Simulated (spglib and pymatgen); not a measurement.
TlI structure problem

```cif
data_ITl
_chemical_formula_sum 'Tl1 I1'
_space_group_name_H-M_alt 'Pm-3m'
_space_group_IT_number 221
_space_group_name_Hall '-P 4 2 3'
_cell_length_a 4.23821
_cell_length_b 4.23821
_cell_length_c 4.23821
_cell_angle_alpha 90.000
_cell_angle_beta 90.000
_cell_angle_gamma 90.000
loop_
_atom_site_label
_atom_site_type_symbol
_atom_site_symmetry_multiplicity
_atom_site_Wyckoff_symbol
_atom_site_fract_x
_atom_site_fract_y
_atom_site_fract_z
_atom_site_occupancy
Tl1 Tl 1 a 0.00000 0.00000 0.00000 1
I1 I 1 b 0.50000 0.50000 0.50000 1
```

**Question.** Compute the powder pattern for Cu Kα radiation (λ = 1.54184 Å).

**Answer.** Simulated powder pattern, Cu Kα, λ = 1.54184 Å (kinematic, ideal powder, no thermal factors, no anomalous dispersion; the 30 strongest lines at most, above 1 %, up to 2θ = 90°):

```
2θ (°)  d (Å)  I/Imax (%)          hkl
------  -----  ----------  -----------
20.96   4.238         5.9        (100)
29.81   2.997         100        (110)
36.73   2.447         2.2        (111)
42.67   2.119          19        (200)
48.00   1.895         3.3        (210)
52.92   1.730          41        (211)
61.93   1.498          13        (220)
66.14   1.413         1.7  (221)+(300)
70.23   1.340          18        (310)
78.12   1.223         4.4        (222)
85.78   1.133          22        (321)
```

Structure: Materials Project mp-23197, relaxed with DFT. Worked out with spglib and pymatgen to 0.01 Å.
